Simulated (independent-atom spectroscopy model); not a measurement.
Simulated ion backscattering from a thin film (Rutherford cross sections with L'Ecuyer screening, mean atomic weights, no energy loss or resonances); ideal resolution, and atoms about as light as the ion give no peak. Conditions: 2 MeV ⁴He ions, scattering angle 160°.

Problem. Which composition gives this spectrum?

```
energy (keV)  relative intensity
        1615                55.6
        1823               100.0
```

In this model the signal per atom, relative to the largest, is 0.222 for the peak at 1615, 1.00 for the peak at 1823.

A. Er₅Ge₃
B. Er₂Ge₅
C. Er₃Ge₄
D. ErGe

Solution. B. Assignments: 1615 Ge, 1823 Er. Intensity over signal per atom gives Ge 55.6/0.222 ≈ 250, Er 100.0/1.00 ≈ 100, in the ratio 5 : 2.
